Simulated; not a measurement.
NbZn₃Ga₃:
```yaml
crystal:
  lattice:
    - [2.70780, 1.56335, 4.60904]
    - [-2.70780, 1.56335, 4.60904]
    - [0.00000, -3.12670, 4.60904]
  atoms:
    - { symbol: Nb, position: [0.00000, 0.00000, 0.00000] }
    - { symbol: Zn, position: [0.50000, 0.00000, 0.00000] }
    - { symbol: Zn, position: [0.00000, 0.50000, 0.00000] }
    - { symbol: Zn, position: [0.00000, 0.00000, 0.50000] }
    - { symbol: Ga, position: [0.00000, 0.50000, 0.50000] }
    - { symbol: Ga, position: [0.50000, 0.00000, 0.50000] }
    - { symbol: Ga, position: [0.50000, 0.50000, 0.00000] }
```

Relaxed with r²SCAN. Special points in fractions of this cell's reciprocal vectors: Γ (0.000, 0.000, 0.000); T (0.500, 0.500, 0.500); H2 (0.757, 0.243, 0.500); H0 (0.500, -0.243, 0.243); L (0.500, 0.000, 0.000); S0 (0.372, -0.372, 0.000); S2 (0.628, 0.000, 0.372); F (0.500, 0.000, 0.500).

Q: List the band energies nearest the Fermi level at these points for DFT-r²SCAN with PAW potentials.

A: In eV from the Fermi level; about four levels below and three above (degenerate sets whole), none deeper than 8.9 eV; points with the same levels are listed once.

```tsv
k	below	above
Γ	-1.58 -1.58 -0.85 -0.76 -0.76	2.65 2.81 2.81
T	-2.92 -2.92 -1.42 -1.42	1.32 1.63 1.63
H2	-3.24 -2.51 -1.89 -1.74	0.77 0.87 1.57
L	-3.40 -2.28 -1.99 -1.61	1.29 1.69 1.92
S0	-2.70 -2.39 -2.33 -1.40	0.64 1.08 1.24
F	-4.23 -2.25 -1.83 -1.14	1.23 1.80 1.83
```

The run gives a metal: bands cross the Fermi level away from the listed points, so the empty window around it in the table is not a band gap. Space group R-3m. The workflow started from a Materials Project entry (that database holds measured and hypothetical structures alike); the Crystallography Open Database copy checked does not list it. Whether it is the stable phase at ambient conditions was not checked. The cell was relaxed with r²SCAN under the symmetry of its start; whether a distortion lowers the energy is not shown. The run is not spin-polarised. Spin–orbit coupling is left out wherever it is not named.

Potentials: the earlier of the program's two PAW sets. The files were generated under PBE; for other functionals the program regenerates the frozen cores, and for LDA and PBEsol the local potential too.
